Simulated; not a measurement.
A: Ni₂Si (Co2Si type, space group Pnma), a = 4.9156 Å, b = 3.6982 Å, c = 7.0080 Å, α = 90.00°, β = 90.00°, γ = 90.00°
B: ZnInGaO$_{4}$ (InGaZnO4 type, space group R3m), a = b = 3.315 Å, c = 25.751 Å, α = β = 90.00°, γ = 120.00°
C: HfSi2 (C49 type, space group Cmcm), a = 3.650 Å, b = 14.350 Å, c = 3.635 Å, α = 90.00°, β = 90.00°, γ = 90.00°

Scan: energy against volume (even scaling of the relaxed cell, symmetry kept). All come from one method, each on a k mesh of its own. All were relaxed with their symmetry unable to fall. HfSi2 is run without spin polarisation. Ni2Si is run without spin polarisation. Relaxed HfSi2 has the space group of a phase filed in the COD or a table of measured cells, and wasn't matched to it further. Relaxed Ni2Si has the space group of a phase filed in the COD or a table of measured cells, and wasn't matched to it further. ZnInGaO4 is an ordered model with Ga and Zn in separate layers, which lowers the symmetry to R3m; in the real crystal they share sites at random. Spin-orbit coupling is left out.

Q: Put the candidates in order of bulk modulus at fixed cell shape (fitted), highest first, for PBEsol (plane waves to 420 eV, PAW, scalar-relativistic).

A: A (221 GPa), B (171 GPa), C (142 GPa)

(A scan under strain: stresses follow from slopes of the energy per volume, elastic moduli from its curvatures.)
